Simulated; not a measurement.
hypothetical B (space group Cmce)

```cif
data_B8
_chemical_formula_sum 'B8'
_space_group_name_H-M_alt 'Cmce'
_space_group_IT_number 64
_space_group_name_Hall '-C 2ac 2'
_cell_length_a 2.92536
_cell_length_b 5.30633
_cell_length_c 3.24895
_cell_angle_alpha 90.000
_cell_angle_beta 90.000
_cell_angle_gamma 90.000
loop_
_space_group_symop_operation_xyz
  'x, y, z'
  '-x, -y, -z'
  '-x+1/2, -y, z+1/2'
  'x+1/2, y, -z+1/2'
  'x, -y, -z'
  '-x, y, z'
  '-x+1/2, y, -z+1/2'
  'x+1/2, -y, z+1/2'
  'x+1/2, y+1/2, z'
  '-x+1/2, -y+1/2, -z'
  '-x, -y+1/2, z+1/2'
  'x, y+1/2, -z+1/2'
  'x+1/2, -y+1/2, -z'
  '-x+1/2, y+1/2, z'
  '-x, y+1/2, -z+1/2'
  'x, -y+1/2, z+1/2'
loop_
_atom_site_label
_atom_site_type_symbol
_atom_site_symmetry_multiplicity
_atom_site_Wyckoff_symbol
_atom_site_fract_x
_atom_site_fract_y
_atom_site_fract_z
_atom_site_occupancy
B1 B 8 f 0.00000 0.15618 0.08998 1
```
(The calculation used a cell of 4 atoms; values per cell refer to that cell.)

This relaxed cell (volume V₀) is scaled evenly in all directions, its shape held. The atoms relax within the cell's symmetry.

These are PBEsol (plane waves to 420 eV, PAW, scalar-relativistic) values and carry that method's errors. k mesh 13×13×10 (Γ-centred), Fermi-Dirac smearing 0.05 eV. The energy includes the smearing's −TS. B was placed on the given prototype; in this space group it isn't among the measured cells at hand, so it is a hypothetical phase, unless it forms under other conditions; the measured ambient cells at hand have space group No. 166. B was relaxed with its symmetry unable to fall. The zero of ΔE is the relaxed starting cell.

Estimate the ΔE (kJ/mol of atoms) for V/V₀ = 0.940, 0.955, 0.970, 0.985, 1.015, 1.030, 1.045, 1.060.


```json
[
 {"V/V₀": "0.940", "ΔE (kJ/mol of atoms)": "2.0"},
 {"V/V₀": "0.955", "ΔE (kJ/mol of atoms)": "1.1"},
 {"V/V₀": "0.970", "ΔE (kJ/mol of atoms)": "0.5"},
 {"V/V₀": "0.985", "ΔE (kJ/mol of atoms)": "0.1"},
 {"V/V₀": "1.015", "ΔE (kJ/mol of atoms)": "0.1"},
 {"V/V₀": "1.030", "ΔE (kJ/mol of atoms)": "0.4"},
 {"V/V₀": "1.045", "ΔE (kJ/mol of atoms)": "1.0"},
 {"V/V₀": "1.060", "ΔE (kJ/mol of atoms)": "1.7"}
]
```

(A scan under strain: stresses follow from slopes of the energy per volume, elastic moduli from its curvatures.)
